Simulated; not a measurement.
The relaxed structure here is a generated cell of Pd: the first start was made by placing the elements on the sites of a structure type, and the end was not matched to a known phase here, so it may be hypothetical. Known forms of Pd include space group No. 225.

A relaxed structure of Pd. Computed with PBE (plane waves to 420 eV, PAW, scalar-relativistic).

```
CELL_PARAMETERS angstrom
     -3.13803     3.13803     3.13803
      3.13803    -3.13803     3.13803
      3.13803     3.13803    -3.13803
ATOMIC_POSITIONS crystal
  Pd 0.49351 0.49351 0.49351
  Pd 0.50000 0.00000 0.00649
  Pd 0.00000 0.00649 0.50000
  Pd 0.00649 0.50000 0.00000
  Pd 0.99351 0.99351 0.99351
  Pd 0.50000 0.00000 0.50649
  Pd 0.00000 0.50649 0.50000
  Pd 0.50649 0.50000 0.00000
```

Problem. Find the space group and the Wyckoff positions (tolerance 0.01 Å).

Solution. Space group I-43d (No. 220); a = b = c = 6.2761 Å, α = β = γ = 90.00°

```json
[
 {"atom": "Pd", "site": "16c", "symmetry": ".3.", "x": "0.2468", "y": "0.2468", "z": "0.2468"}
]
```

Problem. Give the shortest distances between elements (the closest pairs, up to four, under 3.6 Å).

Solution. Pd–Pd 2.72 Å.

```yaml
volume_per_atom: 15.45 Å³
band_gap: zero (metallic)
Density of states at the Fermi level: about 1.4 states/eV/atom (0.05 eV Fermi–Dirac broadening, 11×11×11 k-mesh)
```

The run was made without spin polarisation, so magnetic order was not tested.

The run could not lose the symmetry of its start: the end is nearly stationary, and may be a saddle point rather than a minimum. It is in effect body-centred cubic Pd: x = 0.25 would be exact bcc, and the small offset from it may be left over from an unfinished relaxation. Because of this offset, the symmetry search gives I-43d, even at a looser tolerance of 0.1 Å.
